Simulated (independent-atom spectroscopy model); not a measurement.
## Microprobe k-ratios of Ba₂NiTeO₆

Material: Ba₂NiTeO₆, density 6.394 g/cm³ (from a DFT-relaxed cell). Simulated microprobe data: single-scattering Monte Carlo (8000 tracks, Dirac elastic cross sections, Joy-Luo stopping), k-ratios against notional pure-element standards, absorption on the way out, no fluorescence or Coster-Kronig feeding. H to Be give no line. Absorption of lines under 1 keV comes from tables that are poor there, so their k-ratios are uncertain by tens of per cent; lines near an edge of the matrix are ill-defined too.

Beam 20 keV at normal incidence, take-off angle 40°.

```csv
line,mass share (%),k-ratio,k / mass fraction,escaping fraction,mean depth (nm)
Ba Lα,49.3,0.437,0.89,0.87,390
Ni Kα,10.5,0.108,1.02,0.91,340
Te Lα,22.9,0.207,0.90,0.86,400
O Kα,17.2,0.130,0.75,0.31,480
```

Run: 1.0 s of CPU time on 1 thread of Intel(R) Xeon(R) Processor @ 2.60GHz (shared host), peak memory 0.87 GiB. The time includes the standards where they had not yet been cached.
